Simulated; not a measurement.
KNbO₃:
```cif
data_KNbO3
_chemical_formula_sum 'Nb1 K1 O3'
_space_group_name_H-M_alt 'P4mm'
_space_group_IT_number 99
_space_group_name_Hall 'P 4 -2'
_cell_length_a 3.94310
_cell_length_b 3.94310
_cell_length_c 3.99328
_cell_angle_alpha 90.000
_cell_angle_beta 90.000
_cell_angle_gamma 90.000
loop_
_atom_site_label
_atom_site_type_symbol
_atom_site_symmetry_multiplicity
_atom_site_Wyckoff_symbol
_atom_site_fract_x
_atom_site_fract_y
_atom_site_fract_z
_atom_site_occupancy
Nb1 Nb 1 b 0.50000 0.50000 0.44212 1
K1 K 1 a 0.00000 0.00000 0.93095 1
O1 O 1 b 0.50000 0.50000 0.91188 1
O2 O 2 c 0.00000 0.50000 0.41052 1
```

Relaxed at zero pressure with LDA (plane waves, PAW).

Task: The volume is raised by 9 % and shape and atoms relax at that volume. What pressure results, and how do the axes share the change?

Result: -7.9 GPa; a 0.6 %, b 0.6 %, c 7.7 %; the energy rises by 37 meV/atom.

Task: Give the new structure.

Result: 
Space group P4mm (No. 99); a = 3.966 Å, b = 3.966 Å, c = 4.303 Å, α = 90.00°, β = 90.00°, γ = 90.00°

| atom | site | symmetry | x | y | z |
|---|---|---|---|---|---|
| Nb | 1b | 4mm | 0.5000 | 0.5000 | 0.4621 |
| K | 1a | 4mm | 0.0000 | 0.0000 | 0.9515 |
| O | 1b | 4mm | 0.5000 | 0.5000 | 0.8839 |
| O | 2c | 2mm. | 0.0000 | 0.5000 | 0.4043 |

The phase is kept; no other phase was compared at this pressure.

This is a known high-temperature phase of the composition, computed here at zero pressure and temperature. The LDA relaxation kept the symmetry of its start. At this level the phase is dynamically unstable (imaginary phonons). The run is not spin-polarised.

Potentials: the later of the program's two PAW sets.
